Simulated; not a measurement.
Bi as a free-standing sheet: computed properties

Bi:
```xyz
4
Lattice="4.5179 0.0000 0.0000 0.0000 4.9269 0.0000 0.0000 0.0000 33.0000" Properties=species:S:1:pos:R:3 pbc="T T F"
Bi     0.0000     0.0846    18.1785
Bi     2.2589     2.5480    14.8215
Bi     2.2589     2.9694    17.7920
Bi     0.0000     0.5060    15.2080
```
Free-standing layer in the xy plane with vacuum along z and no interaction between images.

Method: plane-wave PAW r²SCAN+D4. Lattice and atoms are relaxed at this level; other levels are named.

Structure:

```json
{
  "In-plane lattice": "a = 4.518 Å, b = 4.927 Å",
  "distance_between_the_outermost_nuclei": "3.36 Å"
}
```

Electronic structure:

```json
{
  "band_gap": "0.03 eV (direct)",
  "valence_band_maximum": "off the standard path, at k = (-0.022, 0.385, 0.000)",
  "conduction_band_minimum": "off the standard path, at k = (-0.021, 0.385, 0.000)",
  "Ionisation potential (Kohn–Sham)": "3.69 eV",
  "Electron affinity (Kohn–Sham)": "3.65 eV",
  "Electron effective mass, in the valley off the standard path, at k = (-0.021, 0.385, 0.000)": "0.008 along x, 0.006 along y (mₑ)",
  "Hole effective mass, in the valley off the standard path, at k = (-0.022, 0.385, 0.000)": "0.008 along x, 0.006 along y (mₑ)"
}
```

Space group Pmn2_1 (polar puckered (GeS)-type). The layer was typed in or built on a layer type; whether it exists free-standing was not checked. The cell was relaxed with r²SCAN+D4 under the symmetry of its start; whether a distortion lowers the energy is not shown. Scalar-relativistic: spin–orbit coupling is off unless named, which matters more the heavier the elements.

Potentials: the later of the program's two PAW sets.
